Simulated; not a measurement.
Sr2ZnCo2, settings compared

Run with:

```bash
dft run input.yaml --threads 1 --pin off --max-ram 2560MiB --backend cpu --events-out ev --progress --plain --runs-dir out
```

Input:

```yaml
crystal:
  lattice:
    - [0.0, 3.968325, 0.0]
    - [3.968325, 0.0, 0.0]
    - [1.984162, 1.984162, -6.654517]
  atoms:
    - { symbol: Sr, position: [0.3409, 0.3409, 0.3182] }
    - { symbol: Sr, position: [0.6591, 0.6591, 0.6818] }
    - { symbol: Zn, position: [0.0, 0.0, 0.0] }
    - { symbol: Co, position: [0.1449, 0.1449, 0.7102] }
    - { symbol: Co, position: [0.8551, 0.8551, 0.2898] }
  symmetry: { tolerance: 0.0003 }
kpoints:
  mp_grid: { grid: [5, 5, 5], shift: [0, 0, 0] }
magnetization:
  spin_polarized: false
scf:
  occupations: { method: cold, width: 0.027 }
hamiltonian:
  pseudopotentials: { kind: paw }
  xc: pbe
basis:
  ecutwfc: 420
output:
  forces: true
  stress: true
  eigenvalues: true
```

Origin of the cell: a known structure type with other elements, at an estimated volume, so it need not be a known compound.

Output of this run (shortened):

```
Pseudopotentials: kind: paw
Pseudopotential: Sr, paw, valence charge 10, recommended cutoff 420 eV (normal), Sr.paw
Pseudopotential: Zn, paw, valence charge 12, recommended cutoff 420 eV (normal), Zn.paw
Pseudopotential: Co, paw, valence charge 17, recommended cutoff 420 eV (normal), Co.paw
Functional definition: PBE
  exchange = pbe_x(kappa = kappa, mu = beta*pi^2/3)
  correlation = pbe_c(beta = beta)
Crystal: 5 atoms, lattice volume = 104.793 Å³
Basis set: ecut = 420 eV, 2035 PW (Γ), exchange–correlation on 54×54×100 points (8 copies of the dense FFT grid, shifted against one another)
Bands: 40, of which v1, the nominal top of the filled ones, is band 33 counted from 1 (32 counted from 0)
Symmetry: 16 space group operations
Space group: I4/mmm (ITA 139), of the structure as read, at distance tolerance 1.4e-3 Å
[… 7 lines left out …]
Initial density: superposition of atomic densities (neutral atoms: chi_scale 0, normalization atom), corrected by the library's trained network
Functional: x = pbe(κ = 0.804, μ = 0.219515), c = pbe(β = 0.066725)
SCF iter   1: F=—  HF=-20653.518199 eV  Δρ=1.73e-2  dr2=2.74e-1  defer=5
SCF iter   2: F=—  HF=-20653.529053 eV  S|Δr|=    0.00e0  Δρ=2.41e-2  dr2=4.13e-1  defer=34
SCF iter   3: F=—  HF=-20653.503059 eV  S|Δr|=    0.00e0  Δρ=1.58e-3  dr2=6.70e-4  defer=34
SCF iter   4: F=—  HF=-20653.503406 eV  S|Δr|=    0.00e0  Δρ=9.22e-4  dr2=5.19e-4  defer=34
SCF iter   5: F=—  HF=-20653.503445 eV  S|Δr|=    0.00e0  Δρ=5.32e-4  dr2=1.98e-4  defer=34
SCF iter   6: F=—  HF=-20653.503444 eV  S|Δr|=    0.00e0  Δρ=9.56e-5  dr2=9.05e-6  defer=34
SCF iter   7: F=—  HF=-20653.503423 eV  S|Δr|=    0.00e0  Δρ=2.06e-5  dr2=4.08e-7  defer=34
SCF iter   8: F=-20653.503423 eV  HF=-20653.503423 eV  S|Δr|=    0.00e0  Δρ=8.21e-6  dr2=6.33e-8
SCF 1 converged in 8 iterations: F = -20653.503423 eV  dr2 = 6.33e-8
SCF converged after 8 iterations
Stability not checked: this state was not tested for a lower state beside it, because cold or Methfessel-Paxton smearing, or corrected tetrahedra, fill the levels in a way that the test cannot read (fill_not_monotonic; […]
Free energy (F): -20653.503423 eV
Harris-Foulkes:  -20653.503423 eV  (|F-HF|=3.49e-8)
Internal energy: -20653.503262 eV  (E = F + TS)
E sigma→0 (E₀):  -20653.503369 eV
Entropy (-TS):   -0.000160 eV (-0.032 meV/atom)
Fermi energy:    10.304614 eV
--- Per-component energies (eV) ---
  E_band       = -808.601676
  E_kinetic    = 1560.042512
  E_local      = -11633.620842  (includes V_loc(G=0)·N_el)
  E_nonlocal   = 1949.087162
  E_hartree    = 4799.692436
  E_xc         = -805.816228
  E_vxc        = -791.566156  (∫ρ·V_xc dr)
  E_paw        = -10266.471935  (= ΣΔE_a)
  E_vpaw       = -1491.912911  (= ΣTr[D̂ρ^β])
  E_aug_tail   = -0.000213  (compensation charges beyond the density's cutoff)
  E_ewald      = -6256.416154
  E_smearing   = -0.000160  (= −TS)
  Σ components = -20653.503423   (vs F -20653.503423, Δ=0.00e0)
--- Forces (eV/Å), atoms counted from 1 ---
  atom   1  Sr     0.000000     0.000000     1.628907
  atom   2  Sr    -0.000000    -0.000000    -1.628907
  atom   3  Zn    -0.000000    -0.000000     0.000000
  atom   4  Co     0.000000     0.000000     5.854256
  atom   5  Co    -0.000000    -0.000000    -5.854256
  max |Σ_I F_I| component: 0.00e0 eV/Å
--- Stress (GPa, compression-positive) ---
        7.956770       0.000000       0.000001
        0.000000       7.956770       0.000001
        0.000001       0.000001      44.971884
  P = ⅓ Tr σ = 20.2951 GPa (202.951 kbar)
```

The same input was run again with these changes:

1. `scf.initial_density.chi_scale` default → 0.3; `kpoints.mp_grid.shift` [0, 0, 0] → [0.5, 0.5, 0.5]
2. `basis.ecutwfc` 420 → "40.4 Ry"
3. `kpoints.mp_grid.grid` [5, 5, 5] → [2, 2, 2]; `hamiltonian.hubbard` default → { sites: [{ species: Co, l: d, u_eff: 1.0 }], double_counting: amf }
4. `kpoints.mp_grid.grid` [5, 5, 5] → [0, 5, 5]; `scf.max_iter` default → 75

| run | end | SCF iterations | P (GPa) | max force component (eV/Å) | moment (μB) | ΔE(σ→0) (meV/atom) |
| --- | --- | --- | --- | --- | --- | --- |
| base | converged | 8 | 20.30 | 5.854 | – | 0 |
| 1 | converged | 14 | 20.20 | 5.814 | – | -0.58 |
| 2 | converged | 8 | 20.28 | 5.847 | – | -1.74 |
| 3 | converged | 18 | 20.01 | 5.512 | – | – |
| 4 | input refused | 0 | – | – | – | – |

Energies are compared only where functional, datasets, charge and starting cell are the same.

Not properties of the system: run 3 (too coarse or loose: `kpoints.mp_grid.grid` = [2, 2, 2]).

Caveats of the base run: no spin polarisation, so a magnetic state may lie lower; the given cell is far from equilibrium, with atoms too close or a volume far off; the k mesh is coarse if the cell is a metal.

Run 1: the k mesh keeps only part of the crystal's symmetry.

Time of the base run: 5.7 s on 1 thread of Arm Neoverse V1, with other jobs on the host, peak memory 0.39 GiB, from the program's own first density.
